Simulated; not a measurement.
YN (rock salt, Fm-3m) under volume change, r²SCAN in a plane-wave PAW code, scaled uniformly.

```tsv
V (Å³/atom)	E − E(relaxed) (meV/atom)	P (GPa)	gap on the k-mesh (eV)
13.348	74.0	19.46	0.40
13.788	31.1	11.94	0.47
14.228	7.4	5.51	0.53
14.668	0.0	0.00	0.58
15.108	6.6	-4.71	0.63
15.548	25.2	-8.74	0.67
15.988	54.1	-12.20	0.70
```

Problem. What does a third-order Birch–Murnaghan fit give for V₀, B₀ and B′?

Solution. V₀ = 14.67 Å³/atom, B₀ = 169 GPa, B′ = 4.2.

Problem. How does the gap respond to pressure near equilibrium?

Solution. dE_g/d ln V ≈ 1.7 eV, so dE_g/dP = −(dE_g/d ln V)/B₀ ≈ -9.9 meV/GPa (for the gap sampled on this mesh).

The r²SCAN relaxation kept the symmetry of its start. The run is not spin-polarised. Scalar-relativistic: spin–orbit coupling is off unless named, which matters more the heavier the elements.

Potentials: the earlier of the program's two PAW sets. The files were generated under PBE; for other functionals the program regenerates the frozen cores, and for LDA and PBEsol the local potential too.
